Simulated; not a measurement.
Relaxed-ion elastic tensor of TaN in space group P6/mmm (No. 191; Ta on 1a, Ta on 2d, N on 3f) in GPa (Voigt order), LDA in a plane-wave PAW code; density 14.55 g/cm³, 11.12 Å³ per atom.

```tsv
	1	2	3	4	5	6
1	427	227	230	0.0	0.0	0.0
2	227	427	230	0.0	0.0	0.0
3	230	230	819	0.0	0.0	0.0
4	0.0	0.0	0.0	216	0.0	0.0
5	0.0	0.0	0.0	0.0	216	0.0
6	0.0	0.0	0.0	0.0	0.0	99.7
```

### Question
Is the crystal mechanically stable?

### Answer
Yes: the smallest eigenvalue of C is 99.7 GPa.

### Question
Work out the Voigt, Reuss and Hill averages.

### Answer
K_V = 339, K_R = 313, K_H = 326; G_V = 172, G_R = 147, G_H = 160 GPa.

### Question
Give Young's modulus, Poisson's ratio, Pugh's ratio and the universal anisotropy index.

### Answer
E = 9KG/(3K + G) = 412 GPa; ν = 0.29; K/G = 2.04 (ductile by the Pugh limit of 1.75); A_U = 5G_V/G_R + K_V/K_R − 6 = 0.94.

### Question
Estimate the sound speeds and the Debye temperature.

### Answer
v_l = √((K + 4G/3)/ρ) = 6080 m/s, v_t = √(G/ρ) = 3310 m/s, mean 3690 m/s; Θ = (h/k)(3n/4πV)^(1/3) v_m = 493 K.

### Question
Solve the Christoffel equation for the three sound speeds along x, y, z.

### Answer
Eigenvalues of C_ijkl n_j n_l equal ρv². In km/s, slowest first: x 2.62, 3.86, 5.41; y 2.62, 3.86, 5.41; z 3.86, 3.86, 7.50.

### Question
How much does each axis shrink under pressure?

### Answer
Linear compressibilities β_i = Σ_j S_ij (j = 1 to 3): x 1.4, y 1.4, z 0.45 per TPa.

The workflow started from an entry of the Crystallography Open Database (COD), which files this formula under 5 space groups. It is not the phase usual at ambient conditions (space group No. 189). The LDA relaxation kept the symmetry of its start. At this level the phase is dynamically unstable (imaginary phonons). The run is not spin-polarised. As this level gives no gap, shear constants depend on the k-mesh and smearing (Fermi–Dirac, 0.1 eV here). Scalar-relativistic: spin–orbit coupling is off unless named, which matters more the heavier the elements.

Potentials: the earlier of the program's two PAW sets. The files were generated under PBE; for other functionals the program regenerates the frozen cores, and for LDA and PBEsol the local potential too.
